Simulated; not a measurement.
TaRe: how the smearing width on a coarse mesh moves the results

Level of theory: DFT PBE, scalar-relativistic, plane waves, PAW.

```cif
data_structure
_symmetry_space_group_name_H-M 'P 1'
_symmetry_Int_Tables_number 1
_cell_length_a 2.7909
_cell_length_b 2.7909
_cell_length_c 4.4441
_cell_angle_alpha 90.000
_cell_angle_beta 90.000
_cell_angle_gamma 110.224
_cell_volume 32.48
loop_
_atom_site_label
_atom_site_type_symbol
_atom_site_fract_x
_atom_site_fract_y
_atom_site_fract_z
_atom_site_occupancy
Ta1 Ta 0.50000 0.50000 0.50000 1
Re1 Re 0.00000 0.00000 0.00000 1
```

| Property | Result |
| --- | --- |
| plane-wave cutoff | 420 eV |
| Γ-centred k-mesh | 8×8×5 |
| spin treatment | unpolarised |

The atoms are held and the smearing width on a coarse mesh is swept. Energies are extrapolated to zero smearing and count from the reference run, 16×16×10 Γ-centred mesh, Gaussian smearing 0.1 eV. The cell isn't necessarily relaxed at this level. Spin–orbit coupling is left out. Pressure is positive in compression.

| rule, width (eV) | ΔE (meV/atom) | ΔF, free energy (meV/atom) | P (GPa) |
| --- | --- | --- | --- |
| Gaussian 0.01 | -6.68 | -5.50 | 2.76 |
| Gaussian 0.05 | -6.72 | -5.69 | 2.75 |
| Gaussian 0.1 | -6.74 | -6.12 | 2.75 |
| Gaussian 0.2 | ? | ? | ? |
| Gaussian 0.4 | -3.49 | -22.4 | 2.72 |

Question: Fill in the withheld rows.

Answer: The withheld rows:

| rule, width (eV) | ΔE (meV/atom) | ΔF, free energy (meV/atom) | P (GPa) |
| --- | --- | --- | --- |
| Gaussian 0.2 | -5.82 | -8.50 | 2.70 |

Time and hardware: 5 timed runs behind this (PBE single point; inputs of 2 atoms) took 0.59 to 0.61 s of wall time each (median 0.6 s), on 2 threads (processor not recorded). The program was a development build.
